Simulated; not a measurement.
Ba2NF:
Space group R-3m, hexagonal axes (No. 166); a = b = 3.9945 Å, c = 19.9151 Å, α = β = 90.00°, γ = 120.00°

```
atom  site  symmetry       x       y       z
----  ----  --------  ------  ------  ------
Ba      6c        3m  0.0000  0.0000  0.2422
N       3b       -3m  0.0000  0.0000  0.5000
F       3a       -3m  0.0000  0.0000  0.0000
```
(The calculation used a cell of 4 atoms; values per cell refer to that cell.)

Relaxed at zero pressure with r²SCAN (plane waves, PAW).

### Question
The volume is raised by 3 % and shape and atoms relax at that volume. What pressure results, and how do the axes share the change?

### Answer
-1.4 GPa; a 0.8 %, b 0.8 %, c 1.3 %; the energy rises by 3 meV/atom.

### Question
The gap sampled on the k-mesh is 1.20 eV before. And after?

### Answer
1.27 eV.

### Question
Give the new structure.

### Answer

Space group R-3m, hexagonal axes (No. 166); a = 4.028 Å, b = 4.028 Å, c = 20.169 Å, α = 90.00°, β = 90.00°, γ = 120.00°

| atom | site | symmetry | x | y | z |
|---|---|---|---|---|---|
| Ba | 6c | 3m | 0.0000 | 0.0000 | 0.2415 |
| N | 3b | -3m | 0.0000 | 0.0000 | 0.5000 |
| F | 3a | -3m | 0.0000 | 0.0000 | 0.0000 |

The phase is kept; no other phase was compared at this pressure.

The first step of the workflow began from a Materials Project structure, measured or hypothetical; the Crystallography Open Database copy checked does not list it. Whether it is the stable phase at ambient conditions was not checked. The r²SCAN relaxation kept the symmetry of its start; whether a distortion lowers the energy is not shown. Spin–orbit coupling is left out wherever it is not named.

Potentials: the later of the program's two PAW sets.
